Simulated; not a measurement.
# Te as a free-standing sheet: computed properties

Te:
```
Te
1.0
    4.24094     0.00000     0.00000
   -2.12047     3.67276     0.00000
    0.00000     0.00000    34.00000
Te
3
Direct
  0.66667   0.33333   0.44678
  0.00000   0.00000   0.50000
  0.33333   0.66667   0.55322
```
The layer is periodic in x and y and isolated along z.

Method: the unnamed program at the PBE level (PAW). Lattice and atoms are relaxed at this level; other levels are named.

**Structure**

```yaml
In-plane lattice: a = 4.241 Å
distance_between_the_outermost_nuclei: 3.62 Å
```

**Electronic structure**

```yaml
band_gap: 0.68 eV (indirect)
valence_band_maximum: on the K–Γ line, 70 % of the way from K
conduction_band_minimum: at Γ
Ionisation potential (Kohn–Sham): 5.15 eV
Electron affinity (Kohn–Sham): 4.48 eV
Electron effective mass, in the valley at Γ: 0.095 mₑ
Hole effective mass, in the valley on the K–Γ line, 70 % of the way from K: 0.77 along x, 0.55 along y (mₑ; for a valley whose K–Γ line is oblique to x and y, so these are not its principal masses)
Electron effective mass with spin–orbit coupling, in the valley at Γ: 0.083 mₑ
Hole effective mass with spin–orbit coupling, in the valley on the Γ–M line, 32 % of the way from Γ: 0.47 along x, 0.18 along y (mₑ)
Gap with spin–orbit coupling: 0.37 eV
```

Space group P-3m1 (α-tellurene (1T)-type). The layer was typed in or built on a layer type; whether it exists free-standing was not checked. The PBE relaxation kept the symmetry of its start; whether a distortion lowers the energy is not shown. Scalar-relativistic: spin–orbit coupling is off unless named, which matters more the heavier the elements.

Potentials: the later of the program's two PAW sets.
